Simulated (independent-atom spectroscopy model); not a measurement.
# Neutron scattering length density of Ni₆SbTe₂

Material: Ni₆SbTe₂, density 8.676 g/cm³ (from a DFT-relaxed cell). Calculated from tabulated bound coherent scattering lengths (real part) and cross sections, with absorption scaled as 1/v; nuclear scattering only.

Wavelength 4 Å.

```
Scattering length density                                : 5.64 × 10⁻⁶ Å⁻²
Critical q                                               : 0.0168 Å⁻¹
Absorption coefficient                                   : 0.658 cm⁻¹
Incoherent coefficient                                   : 0.225 cm⁻¹
N × coherent cross section (no crystal structure)        : 0.660 cm⁻¹
1/e length, absorption and incoherent                    : 11.3 mm
X-ray scattering length density at Cu Kα (rₑNΣf₁, Henke) : 61.6 × 10⁻⁶ Å⁻²
```
